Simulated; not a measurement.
La:
```xyz
2
Lattice="3.6525 0.0000 0.0000 -1.8262 3.1631 0.0000 0.0000 0.0000 5.9782" Properties=species:S:1:pos:R:3 pbc="T T T"
La     0.0000     2.1088     1.4945
La     1.8262     1.0544     4.4836
```

Relaxed with PBEsol. Special points in fractions of this cell's reciprocal vectors: Γ (0.000, 0.000, 0.000); M (0.500, 0.000, 0.000); K (0.333, 0.333, 0.000); A (0.000, 0.000, 0.500); L (0.500, 0.000, 0.500); H (0.333, 0.333, 0.500).

**Question.** List the band energies nearest the Fermi level at these points for the unnamed program at the PBEsol level (PAW).

**Answer.** In eV from the Fermi level; about four levels below and three above (degenerate sets whole), none deeper than 8.9 eV; points with the same levels are listed once.

| k | below | above |
|---|---|---|
| Γ | -3.15 -1.83 | 1.05 1.40 1.40 |
| M | -1.76 -1.26 -1.18 | 1.34 1.38 1.40 |
| K | -1.45 | 0.22 0.22 0.45 |
| A | -1.81 -1.81 | 0.65 0.65 1.47 1.47 1.47 1.47 |
| L | -1.78 -1.78 -0.50 -0.50 | 1.64 1.64 1.86 1.86 |
| H | -0.72 -0.72 -0.22 -0.22 | 1.11 1.11 1.57 1.57 |

Space group P6_3/mmc (hcp (Mg type)). The workflow started from an entry of the Crystallography Open Database (COD). Its sites differ from those of the usual phase in this space group: another stacking or structure type. The PBEsol relaxation kept the symmetry of its start; whether a distortion lowers the energy is not shown. Spin–orbit coupling is left out wherever it is not named.

Potentials: the earlier of the program's two PAW sets. The files were generated under PBE; for other functionals the program regenerates the frozen cores, and for LDA and PBEsol the local potential too.
